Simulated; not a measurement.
## PaAl in the CuAu-type structure

Level of theory: DFT, PBE+U (U_eff = 3 eV on Pa 5f), scalar-relativistic, collinear spin; plane waves to 420 eV with PAW datasets, 8×8×8 k-mesh, Gaussian smearing of 0.05 eV; PAW files: the program's generated set soft_2.

```cif
data_structure
_symmetry_space_group_name_H-M 'P 1'
_symmetry_Int_Tables_number 1
_cell_length_a 3.4077
_cell_length_b 3.4077
_cell_length_c 4.2132
_cell_angle_alpha 90.000
_cell_angle_beta 90.000
_cell_angle_gamma 90.000
_cell_volume 48.92
loop_
_atom_site_label
_atom_site_type_symbol
_atom_site_fract_x
_atom_site_fract_y
_atom_site_fract_z
_atom_site_occupancy
Pa1 Pa 0.00000 0.00000 0.00000 1
Al1 Al 0.50000 0.50000 0.50000 1
```

The structure was built from a prototype; whether the compound forms in it isn't claimed.

Magnetic state: ferromagnetic, site spin moments Pa 1.02 μB.

The cell above was scaled in volume, and shape and atoms were relaxed at each volume within its symmetry. Energies are counted from the cell above.

The cell is relaxed to zero pressure at this level.

```json
{"V (Å³/atom)": "23.12", "ΔE (meV/atom)": "19.7", "P (GPa)": "4.9", "largest moment (μB)": "1.00"}
{"V (Å³/atom)": "23.48", "ΔE (meV/atom)": "10.2", "P (GPa)": "3.4", "largest moment (μB)": "1.01"}
{"V (Å³/atom)": "23.97", "ΔE (meV/atom)": "2.5", "P (GPa)": "1.6", "largest moment (μB)": "1.01"}
{"V (Å³/atom)": "24.46", "ΔE (meV/atom)": "0.0", "P (GPa)": "0.0", "largest moment (μB)": "1.02"}
{"V (Å³/atom)": "24.95", "ΔE (meV/atom)": "2.3", "P (GPa)": "-1.5", "largest moment (μB)": "1.02"}
{"V (Å³/atom)": "25.44", "ΔE (meV/atom)": "8.9", "P (GPa)": "-2.8", "largest moment (μB)": "1.02"}
{"V (Å³/atom)": "26.17", "ΔE (meV/atom)": "26.2", "P (GPa)": "-4.6", "largest moment (μB)": "1.03"}
{"V (Å³/atom)": "26.91", "ΔE (meV/atom)": "?", "P (GPa)": "?", "largest moment (μB)": "?"}
```

Question: Fill in the withheld row.

Answer: ΔE (meV/atom): 51.1, P (GPa): -6.2, largest moment (μB): 1.04.

Question: What do the points give for the equilibrium volume, the bulk modulus and its pressure derivative (third-order Birch–Murnaghan)?

Answer: V0 = 24.46 Å³/atom, B0 = 78 GPa, B0′ = 3.8.

B0·V0 = 78.0 GPa × 24.46 Å³ = 11.90 eV/atom sets the scale: near the minimum ΔE ≈ ½ B0 V0 x², with x = V/V0 − 1, and a pressure of 0.8 GPa squeezes the volume by about 1 %. At the ends of the curve: x = −5.5 % predicts 18.0 meV/atom and the run gives 19.7; x = +10.0 % predicts 59.5 meV/atom and the run gives 51.1. The curve is steeper than the parabola on the compressed side and flatter on the expanded side: the bulk modulus rises with pressure.

With a Hubbard U or exact exchange the result depends on the state in which the open shell ends, and a lower one can't be excluded. No spin–orbit coupling, a notable omission for heavy elements. Site moments are of spin, integrated over atomic spheres. A U this large suits insulating oxides and halides; in metallic or weakly ionic compounds it tends to overlocalise the f shell and to swell the cell, often by several per cent. Moments, order and f weight that it makes in a metal aren't predictions. The moments were started parallel, and the real magnetic order may be another.

Time and hardware: 8 of the runs behind this (inputs of 2 atoms) needed 8.8 to 18 s of wall time each (median 10 s), on 2 threads (processor not recorded). The program was a development build.
